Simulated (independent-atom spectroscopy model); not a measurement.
## X-ray fluorescence of CaMn₂₈

Material: CaMn₂₈, density 7.792 g/cm³ (from a DFT-relaxed cell). Calculated with the Sherman equation for a thick sample under monochromatic light: primary fluorescence only, ideal detector. Only a fixed set of main lines is modelled (Kα, Kβ; from Sc Lℓ, Lη, Lα, Lβ1-4,6,15, Lγ1-3; from Gd Mα and Mβ, which are rough), and Siegbahn partners within 80 eV are merged at their weighted mean. Lines under 1 keV or 0.3 % are left out.

Conditions: 30 keV photons, incidence 45°, take-off 45° from the surface.

| energy (keV) | assignment | relative intensity | depth (μm) |
| --- | --- | --- | --- |
| 5.895 | Mn Kα1,2 | 100.0 | 9.8 |
| 6.490 | Mn Kβ1,3 | 17.0 | 13 |

The depth is the 1/e sampling depth of each line in this geometry.

No peak is listed for Ca: its lines are not excited, lie outside the range or fall under the cut.
